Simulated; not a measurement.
An unnamed-code run. Input:

Unnamed-code input:
```yaml
crystal:
  lattice:
    - [2.9519331374, 0.0, 0.0]
    - [-1.4759665687, 2.5564490873, 0.0]
    - [0.0, 0.0, 4.8124476175]
  atoms:
    - { symbol: Ti, position: [0.3333333333, 0.6666666667, 0.7312951556] }
    - { symbol: Ti, position: [0.6666666667, 0.3333333333, 0.2687048444] }
    - { symbol: O, position: [0.0, 0.0, 0.0] }
kpoints:
  mp_grid: { grid: [16, 16, 9] }
hamiltonian:
  xc: r2scan
  pseudopotentials: { kind: paw }
scf:
  occupations: { method: gaussian, width: 0.05 }
relax:
  f_tol: 0.01
  max_steps: 60
  cell: { stress_tol: 0.015 }
output: { eigenvalues: true }
```

Output (shortened):

```
Relaxation: its limit of steps is 60 (relax.max_steps)
Pseudopotentials: kind: paw
Pseudopotential: Ti, paw, valence charge 12
Pseudopotential: O, paw, valence charge 6
Functional definition: r2SCAN
Crystal: 3 atoms, lattice volume = 36.317 Å³
Basis set: ecut = 500 eV, 941 PW (Γ), exchange–correlation on 96×96×144 points (64 copies of the dense FFT grid, shifted against one another)
Bands: 19, of which v1, the nominal top of the filled ones, is band 15 counted from 1 (14 counted from 0)
Symmetry: 12 space group operations
Space group: P-3m1 (ITA 164), of the structure as read, at distance tolerance 3.3e-5 Å
k-points: 234 of 2304
PAW frozen core: Ti, regenerated for the run's functional
PAW frozen core: O, regenerated for the run's functional
Initial wavefunctions: pseudopotential atomic-orbital guess
Eigensolver: davidson
Functional: x = r2scan, c = r2scan; τ floored in thin density (d = 2e-4 eV/Å³)
all-band conjugate gradients solve this SCF's bands
SCF 1 converged in 8 iterations: F = -5580.696958 eV  dr2 = 3.10e-8
relax step   1: F+E_penalty+E_count = -5580.69695829 eV  Δ(F+E_penalty+E_count) = +0.000e0 eV  max|allowed force component| = 1.095e-2 eV/Å  Δτ_max = 0.0000 Å  P = -0.008 GPa  Ω = 36.317 Å³  (8 SCF iters, dr2 threshold 1.00e-7 eV, accepted)
density extrapolation: transplant  |δρ|_rms = 4.773e-2 e/Å³  SAD shift = 2.949e-3 e/Å³
Crystal: 3 atoms, lattice volume = 36.300 Å³
Initial density: handed on by an earlier stage of this run
Initial wavefunctions: those handed on with the density
SCF 2 converged in 5 iterations: F = -5580.696962 eV  dr2 = 1.63e-8
relax step   2: F+E_penalty+E_count = -5580.69696184 eV  Δ(F+E_penalty+E_count) = -3.557e-6 eV  max|allowed force component| = 1.006e-2 eV/Å  Δτ_max = 0.0009 Å  P = +0.071 GPa  Ω = 36.300 Å³  energy of the carried Pulay correction = +1.207e-5 eV  (5 SCF …
density extrapolation: transplant  |δρ|_rms = 4.778e-2 e/Å³  SAD shift = 1.593e-3 e/Å³
Crystal: 3 atoms, lattice volume = 36.313 Å³
SCF 3 converged in 9 iterations: F = -5580.696970 eV  dr2 = 1.70e-12
relax step   3: F+E_penalty+E_count = -5580.69697016 eV  Δ(F+E_penalty+E_count) = -1.187e-5 eV  max|allowed force component| = 1.052e-3 eV/Å  Δτ_max = 0.0004 Å  P = +0.007 GPa  Ω = 36.313 Å³  energy of the carried Pulay correction = +2.838e-6 eV  (9 SCF iters, accepted)
Crystal: 3 atoms, lattice volume = 36.313 Å³
Initial wavefunctions: pseudopotential atomic-orbital guess (no wavefunctions were taken with the density)
SCF 4 converged in 4 iterations: F = -5580.696967 eV  dr2 = 3.64e-13
relax step   4: F+E_penalty+E_count = -5580.69696695 eV  Δ(F+E_penalty+E_count) = +3.211e-6 eV  max|allowed force component| = 1.054e-3 eV/Å  Δτ_max = 0.0000 Å  P = +0.007 GPa  Ω = 36.313 Å³  stress off target by 1.02e-2 GPa  SCF on the basis re-selected at …
SCF converged after 4 iterations
Stability not checked: this state was not tested for a lower state beside it, because too few of the mixer's solves of this state at the end of the SCF gave a …
Free energy (F): -5580.696967 eV
Harris-Foulkes:  -5580.696967 eV  (|F-HF|=9.09e-13)
Internal energy: -5580.695753 eV  (E = F + TS)
E sigma→0 (E₀):  -5580.696360 eV
Entropy (-TS):   -0.001214 eV (-0.405 meV/atom)
Fermi energy:    15.490081 eV
--- Per-component energies (eV) ---
  E_band       = -290.378380
  E_kinetic    = 725.155460
  E_local      = -1746.120238  (includes V_loc(G=0)·N_el)
  E_nonlocal   = 61.242669
  E_hartree    = 707.633717
  E_xc         = -261.440194
  E_vxc        = -373.963824  (∫ρ·V_xc dr)
  E_paw        = -2273.346541  (= ΣΔE_a)
  E_vpaw       = -396.782523  (= ΣTr[D̂ρ^β])
  E_aug_tail   = 0.001140  (compensation charges beyond the density's cutoff)
  E_vtau       = 24.821487  (kinetic-family band-sum trace: ∫τ·v_τ [+ j·A + Jᵃ·Aᵃ] dr)
  E_ewald      = -2793.282909
  E_core_change = -0.538855  (= ΣΔE_core)
  E_smearing   = -0.001214  (= −TS)
  E_closure    = 0.000000  (closes the sum)
  Σ components = -5580.696967   (vs F -5580.696967, Δ=0.00e0)
--- Forces (eV/Å), atoms counted from 1 ---
  atom   1  Ti     0.00000000     0.00000000    -0.00105428
  atom   2  Ti     0.00000000     0.00000000     0.00105428
  atom   3  O      0.00000000     0.00000000     0.00000000
  max |Σ_I F_I| component: 2.17e-19 eV/Å
--- Stress (GPa, compression-positive) ---
        0.005695       0.000000       0.000000
        0.000000       0.005695       0.000000
        0.000000       0.000000       0.010160
  P = ⅓ Tr σ = 0.0072 GPa (0.072 kbar)
  The stress holds the Pulay correction. Without it, at fixed plane waves, as pw.x and ABINIT print it: P = -0.1091 GPa
  The stress includes an estimate of the error left by incomplete SCF convergence (largest component 0.0000 GPa).
--- Band table (eV; the first three rows and the last of 234) ---
  k-point 0: bands = ["-44.2177", "-44.0885", "-19.8245", "-19.1463", "-19.1463", "-19.0744", "-19.0610", "-19.0610", "-7.0525", "7.3961", "9.0791", "9.0791", "11.3396", "15.1265", "15.6873", "16.0584", "16.0584", "16.5926", "16.5926"]
  k-point 1: bands = ["-44.2146", "-44.0917", "-19.8035", "-19.1448", "-19.1448", "-19.0979", "-19.0624", "-19.0624", "-7.0458", "7.3346", "9.0714", "9.0714", "11.4954", "14.9304", "15.8806", "16.0254", "16.0254", "16.5507", "16.5507"]
  k-point 2: bands = ["-44.2060", "-44.1004", "-19.7429", "-19.1649", "-19.1408", "-19.1408", "-19.0665", "-19.0665", "-7.0287", "7.1909", "9.0519", "9.0519", "11.9145", "14.5874", "15.8983", "15.8983", "16.1946", "16.7096", "16.7096"]
  k-point 233: bands = ["-44.0733", "-44.0685", "-19.5976", "-19.5930", "-19.4923", "-19.4425", "-19.1727", "-19.1627", "-6.5607", "7.3255", "7.5876", "8.1719", "13.9383", "14.4556", "14.4857", "16.5933", "16.7277", "17.1880", "18.2146"]
  band table: 19 of 19 bands, residual norms ≤ 1.0e-3 eV
--- Relaxed structure (3 steps of the walk, 2 accepted, 1 SCFs on fresh bases) ---
  F+E_penalty+E_count = -5580.69696695 eV   max|allowed force component| = 1.054e-3 eV/Å   (the final SCF, on the basis selected at the relaxed cell)
to start a new deck from the relaxed geometry:
  cell:  # Å, volume = 36.3131 Å³
    - [2.9522140344882444, 0.0, 0.0]
    - [-1.4761070172441222, 2.5566923512757684, 0.0]
    - [0.0, 0.0, 4.811013825507037]
  atoms:
    - { symbol: Ti, position: [0.3333333333333333, 0.6666666666666666, 0.7312043025828121] }
    - { symbol: Ti, position: [0.6666666666666666, 0.3333333333333333, 0.2687956974171881] }
    - { symbol: O, position: [0.0, 0.0, 0.0] }
```

Cost: very roughly 50 core-seconds on shared cores.

The first step of the workflow began from a Materials Project structure, measured or hypothetical; the Crystallography Open Database files this formula in space group No. 164, but the cells were not matched. Whether it is the stable phase at ambient conditions was not checked. Symmetry was held in the r²SCAN relaxation; its stability against distortions is not shown here. The run is not spin-polarised.

Potentials: the later of the program's two PAW sets.

The unnamed code is a plane-wave DFT program.
